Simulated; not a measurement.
SmS:
```
SmS
1.0
    0.00000     2.92052     2.92052
    2.92052     0.00000     2.92052
    2.92052     2.92052     0.00000
Sm S
1 1
Direct
  0.50000   0.50000   0.50000
  0.00000   0.00000   0.00000
```
Starting moments (μB, in the order of the atoms Sm S): 6.0 -0.1.

Relaxed with r²SCAN.

Question: Tabulate the valence density and the electron localisation function along the shortest Sm–S contact (2.92 Å), DFT-r²SCAN with PAW potentials.

Answer: 

```tsv
distance from Sm (Å)	density (e/Å³)	ELF
0.29	8.83	0.15
0.44	6.54	0.53
0.58	4.33	0.73
0.73	2.56	0.77
0.88	1.38	0.71
1.02	0.72	0.54
1.17	0.39	0.27
1.31	0.25	0.12
1.46	0.22	0.15
1.61	0.26	0.39
1.75	0.36	0.69
1.90	0.53	0.82
2.04	0.76	0.86
2.19	1.01	0.84
2.34	1.14	0.75
2.48	1.00	0.49
2.63	0.59	0.13
```

The density is the valence pseudo-density with augmentation charge, so density and ELF within about 1 Å of a nucleus are not all-electron values.

Space group Fm-3m (rock salt). The workflow started from an entry of the Crystallography Open Database (COD). Its standing as an ambient phase is unchecked. The r²SCAN relaxation kept the symmetry of its start; its stability against distortions is not shown here. Spin order of the final state: ferromagnetic, the only order run, not a proven ground state. The cell computed holds one magnetic atom, so no antiferromagnetic order was within reach. Caveat: open 4f shells can settle in a state that is not the lowest. Other orbital occupations within this spin state were not tried. No Hubbard U is applied. Scalar-relativistic: spin–orbit coupling is off unless named, which matters more the heavier the elements.

Potentials: the later of the program's two PAW sets.
